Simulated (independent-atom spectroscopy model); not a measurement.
Electron backscattering and penetration of Sr₅In₂Sb₆

Material: Sr₅In₂Sb₆, density 5.168 g/cm³ (from a DFT-relaxed cell). Monte Carlo simulation with 6000 electron tracks, free-atom Dirac elastic cross sections and the Joy-Luo stopping power; no straggling, secondaries or channelling.

Beam tilt 0° from the normal.

```
beam (keV)  backscatter coefficient  mean exit energy / beam energy  depth holding 99 % of tracks (nm)  median deposition depth (nm)  radius holding 90 % of exits (nm)
         2                     0.38                            0.72                                 60                            17                                 27
        20                     0.39                            0.73                               1800                           550                                990
        30                     0.39                            0.73                               3600                          1100                               2000
```

Run: 1.6 s of CPU time on 1 thread of Intel(R) Xeon(R) Processor @ 2.60GHz (shared host), peak memory 0.87 GiB.
